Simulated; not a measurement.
# What DFT gives for LuPb₂C₄Br

```xyz
8
Lattice="3.8719 0.0000 0.0000 0.0000 3.8719 0.0000 0.0000 0.0000 9.1939" Properties=species:S:1:pos:R:3 pbc="T T T"
Lu    0.0000    0.0000    0.0000
Pb    1.9360    1.9360    6.7051
Pb    1.9360    1.9360    2.4888
C     1.9360    0.0000    7.8516
C     0.0000    1.9360    7.8516
C     1.9360    0.0000    1.3423
C     0.0000    1.9360    1.3423
Br    0.0000    0.0000    4.5970
```

Level: PBE, no spin polarisation; 420 eV; 9×9×4 Γ-centred mesh; fermi-dirac occupations (width 0.0528 eV); the program, fixed geometry.

(1) What does the stress say?

(2) Which atom feels the largest force, and which way?

(3) Metal or insulator?

(4) Is it stable against the elements?

(5) Describe some of the short contacts.

Origin: a known structure type with other elements, at an estimated volume, so it need not be a known compound. Caveats: many states at the Fermi level without spin polarisation, so a magnetic state may lie lower; atoms or cell far from equilibrium.

## Answers

(1) The pressure is 12.1 GPa (compression positive), so with the atoms held at these fractions the cell would first expand; the forces are large, so a full relaxation may end otherwise. The principal stresses 10.7, 10.7, 15.1 GPa differ, so its shape would change too.

(2) The largest is on Pb2 (and as large on other atoms): 2.62 eV/Å, components (0.00, 0.00, -2.62). It makes 121° with the line to a nearest neighbour, C4 at 2.25 Å.

(3) It is a metal, with about 5.2 states/eV a cell as the mean within 0.25 eV of the Fermi level, mostly C p (64 %).

(4) 1.71 eV an atom against the elements' usual phases (free molecules for gases, crystals otherwise, with no correction for O₂ or N₂), so at this geometry it isn't bound against them. Relaxing would lower it.

(5) Pb–C at 2.25 Å: least valence density 0.57 e/Å³ and ELF 0.40 there. Lu–C at 2.36 Å: least valence density 0.41 e/Å³ and ELF 0.23 there. Br–Pb at 3.46 Å: least valence density 0.10 e/Å³ and ELF 0.12 there. Both are smooth PAW fields, read partly inside the augmentation spheres.

Timing: the run behind this (8 atoms in its input) took 74 s on one thread (processor not recorded). The program was a development build.
